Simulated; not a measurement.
**CdTeO₄: rattling a relaxed structure**

The cell was found from a proposed guess, not taken from experiment.

Computed with DFT PBE, scalar-relativistic, plane waves, PAW. Plane waves to 420 eV, a k mesh through Γ of 8×8×8 on the computed 12-atom cell and Gaussian smearing (0.02 eV); no spin polarisation.

The cell below (12 atoms, space group I4_1/a (No. 88)) is relaxed within its symmetry.

```
Cd Te O
1.0
    -2.61777    2.61777    5.83479
     2.61777   -2.61777    5.83479
     2.61777    2.61777   -5.83479
Cd Te O
2 2 8
Direct
  0.50000 0.50000 0.00000
  0.25000 0.75000 0.50000
  0.75000 0.25000 0.50000
  0.00000 0.00000 0.00000
  0.58712 0.51009 0.43007
  0.48991 0.91998 0.07703
  0.84295 0.41288 0.92297
  0.08002 0.15705 0.56993
  0.16288 0.73991 0.06993
  0.90705 0.83712 0.57703
  0.26009 0.33002 0.42297
  0.66998 0.09295 0.93007
```

For the test it was strained at random (σ = 1.5 % a component), the atoms were moved at random (σ = 0.05 Å), and all was relaxed again on a coarse 4×4×4 mesh (in the run’s order of axes) with 0.10 eV smearing, with no symmetry imposed.

These runs have no spin–orbit coupling, which can matter for Te.

**Question.** Does it come back?

**Answer.** It returns, within 1 meV/atom of the unmoved cell on that mesh and with the same symmetry when read at 0.1 Å (P-1 at 0.01 Å, so small strains and shifts remain). So it is stable against the distortions that fit this cell and that this random move excites. Modes that don't fit the cell aren't tested.

Wall-clock times with 12 atoms in the input, where recorded: PBE single point, 6.2 s; PBE cell relaxation (2 runs), 2.6 to 5.5 min each. They ran on one thread of Intel Xeon Platinum 8375C (Ice Lake). Launch command: `dft run input.yaml --threads 1 --pin off --max-ram 2560MiB --backend cpu --events-out ev --progress --plain --runs-dir out`. The times give a sense of scale, and aren't a controlled comparison. The hosts were shared, and the program was a development build.
